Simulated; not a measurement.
PtS2 (R3m), relaxed with LDA (plane waves, PAW): a = b = 3.4345 Å, c = 14.6649 Å, α = β = 90.00°, γ = 120.00°.

```
Quantity        Value
--------------  -----
ΔH_f (eV/atom)   0.05
```

The same phase is relaxed and computed with PBE+D3(BJ) in the same code. What are the cell and these values now?

a = b = 3.4604 Å, c = 14.8464 Å, α = β = 90.00°, γ = 120.00°.

ΔH_f (eV/atom): 0.13

Constructed cells (a structure type filled with these elements, in neither database checked): PtS2, R3m (Pt on 3a, S on 3a, S on 3a). Weakly bound layers, chains or molecules computed without a dispersion correction, so cells and soft constants are ill determined: PtS2, R3m (Pt on 3a, S on 3a, S on 3a) with LDA. All cells were relaxed under the symmetry of their starts (and spin orders); stability against distortions was not tested throughout. Named crystals with no word on spin ran without spin polarisation. Scalar-relativistic: spin–orbit coupling is off unless named, which matters more the heavier the elements.

Potentials: the earlier of the program's two PAW sets. The files were generated under PBE; for other functionals the program regenerates the frozen cores, and for LDA and PBEsol the local potential too.

The program is a plane-wave DFT code.

Formation energies count from the lowest solids of the elements computed at the same level, not from gases.
